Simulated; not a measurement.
Input:

Input:
```yaml
crystal:
  lattice:
    - [3.1815976251, 0.0, 0.0]
    - [-1.5907988125, 2.7553443679, 0.0]
    - [0.0, 0.0, 13.0661785619]
  atoms:
    - { symbol: W, position: [0.3333333333, 0.6666666667, 0.25] }
    - { symbol: W, position: [0.6666666667, 0.3333333333, 0.75] }
    - { symbol: S, position: [0.3333333333, 0.6666666667, 0.6306444737] }
    - { symbol: S, position: [0.6666666667, 0.3333333333, 0.3693555263] }
    - { symbol: S, position: [0.6666666667, 0.3333333333, 0.1306444737] }
    - { symbol: S, position: [0.3333333333, 0.6666666667, 0.8693555263] }
kpoints:
  mp_grid: { grid: [10, 10, 3] }
  band_path:
    path:
      - [[0.0, 0.0, 0.0], [0.5, 0.0, 0.0], [0.3333333333, 0.3333333333, 0.0], [0.0, 0.0, 0.0], [0.0, 0.0, 0.5], [0.5, 0.0, 0.5], [0.3333333333, 0.3333333333, 0.5], [0.0, 0.0, 0.5]]  # Γ-M-K-Γ-A-L-H-A
      - [[0.5, 0.0, 0.5], [0.5, 0.0, 0.0]]  # L-M
      - [[0.3333333333, 0.3333333333, 0.5], [0.3333333333, 0.3333333333, 0.0]]  # H-K
      - [VBM, CBM]
    npoints: 12
hamiltonian:
  xc: r2scan
  pseudopotentials: { kind: paw }
scf:
  n_extra_bands: 12
  convergence: { dr2_threshold: 0.0000000001 }
  occupations: { method: fixed }
checkpoint: { write: static.run }
output:
  forces: true
  stress: true
  eigenvalues: true
  cutoff_correction: 700 eV
  dos:
    e_range: [-15.0, 12.0]
    de: 0.05
    nscf_kmesh: { grid: [15, 15, 4] }
    projected: { site_lists: { cell: [S, W] } }
```

Output (shortened):

```
Pseudopotential: W, paw, valence charge 14
Pseudopotential: S, paw, valence charge 6
Functional definition: r2SCAN
Crystal: 6 atoms, lattice volume = 114.543 Å³
Basis set: ecut = 500 eV, 2897 PW (Γ), exchange–correlation on 96×96×384 points (64 copies of the dense FFT grid, shifted against one another)
Bands: 38, of which v1, the nominal top of the filled ones, is band 26 counted from 1 (25 counted from 0)
Symmetry: 24 space group operations
Space group: P63/mmc (ITA 194), of the structure as read, at distance tolerance 4.9e-5 Å
k-points: 28 of 300
SCF iter   1: F=—  HF=-24423.164357 eV  |F-HF|=—  |Δ(HF+E_count)|=         —  Δρ=7.82e-3  dr2=5.47e-2  dr2_τ=1.67e-1  ethr=1.77e-3  ⟨swp⟩=5.0  Hψ=4199  notcnv=0  defer=247
preconditioner: auto → Resta (q_TF=auto, 2.392 Å⁻¹)
SCF iter   2: F=—  HF=-24423.299127 eV  |F-HF|=—  |Δ(HF+E_count)|=   1.35e-1  Δρ=4.51e-3  dr2=1.58e-2  dr2_τ=2.77e-3  ethr=1.05e-4  ⟨swp⟩=2.2  Hψ=1865  notcnv=0  defer=275
SCF iter   3: F=—  HF=-24423.302495 eV  |F-HF|=—  |Δ(HF+E_count)|=   3.37e-3  Δρ=2.76e-3  dr2=3.36e-3  dr2_τ=4.11e-4  ethr=3.05e-5  ⟨swp⟩=2.2  Hψ=1157  notcnv=0  defer=278
SCF iter   4: F=—  HF=-24423.306416 eV  |F-HF|=—  |Δ(HF+E_count)|=   3.92e-3  Δρ=2.01e-4  dr2=4.12e-5  dr2_τ=8.36e-6  ethr=6.47e-6  ⟨swp⟩=2.4  Hψ=1680  notcnv=0  defer=278
SCF iter   5: F=—  HF=-24423.306433 eV  |F-HF|=—  |Δ(HF+E_count)|=   1.70e-5  Δρ=6.43e-5  dr2=6.45e-6  dr2_τ=3.91e-7  ethr=7.93e-8  ⟨swp⟩=2.1  Hψ=1393  notcnv=0  defer=256
SCF iter   6: F=—  HF=-24423.306440 eV  |F-HF|=—  |Δ(HF+E_count)|=   6.84e-6  Δρ=1.92e-5  dr2=8.84e-7  dr2_τ=1.56e-8  ethr=1.24e-8  ⟨swp⟩=2.1  Hψ=1401  notcnv=0  defer=128
SCF iter   7: F=—  HF=-24423.306440 eV  |F-HF|=—  |Δ(HF+E_count)|=   4.03e-7  Δρ=2.64e-6  dr2=1.24e-8  dr2_τ=5.65e-10  ethr=1.70e-9  ⟨swp⟩=2.0  Hψ=1355  notcnv=0  defer=123
SCF iter   8: F=—  HF=-24423.306440 eV  |F-HF|=—  |Δ(HF+E_count)|=   9.64e-9  Δρ=5.07e-7  dr2=3.64e-10  dr2_τ=7.22e-11  ethr=2.39e-11  ⟨swp⟩=2.0  Hψ=1453  notcnv=0  defer=123
SCF iter   9: F=-24423.306440 eV  HF=-24423.306440 eV  |F-HF|=1.82e-11  |Δ(HF+E_count)|=  1.96e-10  Δρ=9.70e-8  dr2=1.09e-11  dr2_τ=1.32e-12  ethr=1.00e-12  ⟨swp⟩=14.0  Hψ=6215  notcnv=0
SCF 1 converged in 9 iterations: F = -24423.306440 eV  dr2 = 1.09e-11
NSCF: frozen V_eff on 28 k-points
NSCF: frozen V_eff on 28 k-points
NSCF: frozen V_eff on 28 k-points
NSCF: frozen V_eff on 5 k-points
NSCF: frozen V_eff on 13 k-points
NSCF: frozen V_eff on 13 k-points
NSCF: frozen V_eff on 13 k-points
NSCF: frozen V_eff on 11 k-points
NSCF: frozen V_eff on 13 k-points
NSCF: frozen V_eff on 7 k-points
NSCF: frozen V_eff on 124 k-points
NSCF: frozen V_eff on 81 k-points
SCF converged after 9 iterations
Free energy (F): -24423.306440 eV
Harris-Foulkes:  -24423.306440 eV  (|F-HF|=1.82e-11)
Internal energy: -24423.306440 eV  (E = F + TS)
E sigma→0 (E₀):  -24423.306440 eV
Estimated correction to a cutoff of 700 eV: -0.009850 eV
Fermi energy:    10.264045 eV
--- Per-component energies (eV) ---
  E_band       = -475.141896
  E_kinetic    = 1332.603779
  E_local      = -4052.795750  (includes V_loc(G=0)·N_el)
  E_nonlocal   = 115.464996
  E_hartree    = 1635.888761
  E_xc         = -866.381267
  E_vxc        = -899.650565  (∫ρ·V_xc dr)
  E_paw        = -19624.361551  (= ΣΔE_a)
  E_vpaw       = -287.144169  (= ΣTr[D̂ρ^β])
  E_aug_tail   = -0.000096  (compensation charges beyond the density's cutoff)
  E_vtau       = 44.602472  (kinetic-family band-sum trace: ∫τ·v_τ [+ j·A + Jᵃ·Aᵃ] dr)
  E_ewald      = -2962.110347
  E_core_change = -1.614965  (= ΣΔE_core)
  E_smearing   =  0.000000  (= −TS)
  E_closure    = 0.000000  (closes the sum)
  Σ components = -24423.306440   (vs F -24423.306440, Δ=0.00e0)
  [band-id]    e_kinetic+e_local+e_nonlocal+2·e_hartree+e_vxc+e_vpaw+e_augmentation_tail+e_vtau = -475.141811   (vs E_band -475.141896, Δ=8.48e-5)
--- Forces (eV/Å), atoms counted from 1 ---
  atom   1  W      0.00000000     0.00000000     0.00000000
  atom   2  W      0.00000000     0.00000000     0.00000000
  atom   3  S      0.00000000     0.00000000     0.00123990
  atom   4  S      0.00000000     0.00000000    -0.00123990
  atom   5  S      0.00000000     0.00000000     0.00123990
  atom   6  S      0.00000000     0.00000000    -0.00123990
  max |Σ_I F_I| component: 6.94e-18 eV/Å
--- Stress (GPa, compression-positive) ---
        0.000812       0.000000       0.000000
        0.000000       0.000812       0.000000
        0.000000       0.000000      -0.004136
  P = ⅓ Tr σ = -0.0008 GPa (-0.008 kbar)
--- Band table (eV; the first three rows and the last of 28) ---
  k-point 0: bands = ["-66.1531", "-66.1531", "-29.7877", "-29.7877", "-29.6322", "-29.6322", "-29.6321", "-29.6321", "-5.8202", "-5.7166", "-4.1264", "-3.9198", "2.7915", "3.4214", "6.6657", "6.6657", "6.6718", "6.6718", "6.7931", "7.9448", "7.9448", …
  k-point 1: bands = ["-66.1531", "-66.1531", "-29.7877", "-29.7877", "-29.6321", "-29.6321", "-29.6321", "-29.6321", "-5.7961", "-5.7445", "-4.0735", "-3.9703", "2.9295", "3.2403", "6.6672", "6.6672", "6.6702", "6.6702", "7.1235", "7.8517", "7.9503", …
  k-point 2: bands = ["-66.1513", "-66.1513", "-29.7812", "-29.7812", "-29.6671", "-29.6671", "-29.6402", "-29.6402", "-5.6494", "-5.5460", "-4.0612", "-3.8640", "2.9932", "3.6220", "6.2428", "6.2552", "6.4662", "6.8282", "6.8382", "7.2605", "7.6853", …
  k-point 27: bands = ["-66.1322", "-66.1322", "-29.9150", "-29.9150", "-29.8390", "-29.8390", "-29.7124", "-29.7124", "-3.3051", "-3.2940", "-3.1424", "-3.1312", "3.7760", "3.8118", "3.9477", "3.9655", "5.2439", "5.2445", "5.6243", "5.6957", "6.2262", …
```

Cost: roughly 90 core-seconds on shared cores.

Space group P6_3/mmc. The r²SCAN relaxation kept the symmetry of its start. No spin polarisation was allowed. A crystal of weakly bound layers computed without a dispersion correction: the cell and the soft elastic constants depend strongly on that. Scalar-relativistic: spin–orbit coupling is off unless named, which matters more the heavier the elements.

Potentials: the later of the program's two PAW sets.

The program is a plane-wave DFT code.
